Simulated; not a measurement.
CoO:
```
CELL_PARAMETERS angstrom
      1.57037     0.90665     4.95630
     -1.57037     0.90665     4.95630
      0.00000    -1.81331     4.95630
ATOMIC_POSITIONS crystal
  O  0.12501 0.12501 0.12501
  Co 0.99999 0.99999 0.99999
  O  0.62501 0.62501 0.62501
  Co 0.49999 0.49999 0.49999
```
Starting moments (μB, in the order of the atoms O Co O Co): -0.2 2.0 0.2 -2.0.

Relaxed with PBEsol. Special points in fractions of this cell's reciprocal vectors: Γ (0.000, 0.000, 0.000); T (0.500, 0.500, 0.500); H2 (0.811, 0.189, 0.500); H0 (0.500, -0.189, 0.189); L (0.500, 0.000, 0.000); S0 (0.344, -0.344, 0.000); S2 (0.656, 0.000, 0.344); F (0.500, 0.000, 0.500).

Problem. List the band energies nearest the Fermi level at these points for PBEsol in a plane-wave PAW code.

Solution. In eV from the Fermi level; about four levels below and three above (degenerate sets whole), none deeper than 8.9 eV; points with the same levels are listed once.

```csv
k,below,above
Γ ↑,-1.03 -1.03 -0.13 -0.13,0.07 1.63 1.92 1.92
T ↑,-2.39 -2.39 -1.29 -1.29 -1.21,0.23 0.23 0.73
H2 ↑,-1.85 -1.43 -0.98 -0.48,0.17 0.61 0.71
L ↑,-1.98 -1.44 -0.38 -0.36,0.09 0.50 0.89
S0 ↑,-1.79 -1.46 -1.02 -0.47,0.18 0.61 0.70
F ↑,-1.46 -0.58 -0.53 -0.08,0.79 0.98 5.56
```

Space group R3m (nearly zinc blende). The start of the workflow was typed in or built on a structure type; the Crystallography Open Database copy checked does not list it. It is not the phase usual at ambient conditions (space group No. 225). The cell lies within 0.15 Å of space group F-43m (zinc blende), so the lower symmetry may be a remainder of the relaxation or due to the spin order. The cell was relaxed with PBEsol under the symmetry of its start, as lowered by the spin order; whether a distortion lowers the energy is not shown. Magnetic state: antiferromagnetic, chosen from 3 collinear starts compared on coarse meshes (ties went to the first, and starts can fall back to one state), not a proven ground state. The cobalt moments, near 2 μB, are well below the spin-only value of high-spin tetrahedral Co²⁺; whether a high-spin state with a larger cell lies lower is not shown, and its bands would differ. No Hubbard U is applied. The bands are metallic here, whereas CoO in its usual rock-salt phase is an insulator; semilocal functionals without U, or a wrong spin order, can close a gap, so this is no evidence that the zinc-blende form is a true metal. Point labels and valley counts follow the cell and symmetry of the run, lower than the named group.

Potentials: the earlier of the program's two PAW sets. The files were generated under PBE; for other functionals the program regenerates the frozen cores, and for LDA and PBEsol the local potential too.
